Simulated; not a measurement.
**What strain does to ZrTiSe₄ (P2/m)**

A 6-atom cell of ZrTiSe₄ started from a crystallographic database, relaxed with r2SCAN+rVV10 in a PAW code. It is monoclinic, P2/m (No. 10); conventional cell a = 6.107 Å, b = 3.684 Å, c = 6.361 Å, β = 90.0°, 23.85 Å³ an atom. Zr is surrounded by 6 Se at 2.67 Å; Ti is surrounded by 6 Se at 2.58 Å; Se is surrounded by 1 Ti at 2.58 Å and 2 Zr at 2.67 Å; Se is surrounded by 2 Ti at 2.58 Å and 1 Zr at 2.67 Å.

The axes x, y and z are those of this cell:
```
CELL_PARAMETERS angstrom
6.10714 0.00000 0.00152
0.00000 3.68356 0.00000
0.00149 0.00000 6.36065
ATOMIC_POSITIONS crystal
Zr 0.00000 0.50000 0.50000
Ti 0.00000 0.00000 0.00000
Se 0.25652 0.00000 0.32125
Se 0.74348 0.00000 0.67875
Se 0.24801 0.50000 0.84548
Se 0.75199 0.50000 0.15452
```

Unstrained: The HSE06 gap is indirect, 0.374 eV (Γ to E), below the direct gap of 0.635 eV at Γ. Meshes: HSE06 2×4×2. Strains are changes of length per length. After each strain the atoms were relaxed again with r2SCAN+rVV10 within the symmetry that the strain leaves, so tilts or polar shifts that break it weren't tested; points keep the names that they have in the unstrained zone. The values are computed, spin-unpolarised, and not measurements.

Changes of the least gap in eV (an overlap counts as a negative gap):
```json
{"strain": "epitaxial +4.88 % in the xy plane, free normal strain -1.26 %", "volume change (%)": "+8.6", "space group": "P2/m", "HSE06": "+0.053"}
{"strain": "uniaxial +1.55 % along z", "volume change (%)": "+1.6", "space group": "P2/m", "HSE06": "+0.123"}
```

Epitaxial +4.88 % in the xy plane, free normal strain -1.26 %. HSE06: the gap goes from 0.374 to 0.427 eV (+0.053 eV); with HSE06 the top three valence levels at Γ, grouped 1+1+1 from the top over 116 meV, become 1+1+1 over 461 meV.

Uniaxial +1.55 % along z, other directions held. HSE06: the gap goes from 0.374 to 0.497 eV (+0.123 eV); with HSE06 the top three valence levels at Γ, grouped 1+1+1 from the top over 116 meV, become 1+1+1 over 55 meV.

Spin-orbit coupling is left out.

The meshes of the hybrids are coarse, so their gaps aren't converged to the digits shown.

The splittings at Γ are without spin-orbit coupling, which regroups them where it is of like size or larger.

Time and hardware: 3 timed runs behind this (HSE06 single point; inputs of 6 atoms) took 64 to 73 s of wall time each, on 4 threads of Arm Neoverse V2. Launch command: `dft run input.yaml --threads 4 --pin off --max-ram 4608MiB --backend cpu --events-out ev --progress --plain --runs-dir out`. The hosts were shared, and the program was a development build.
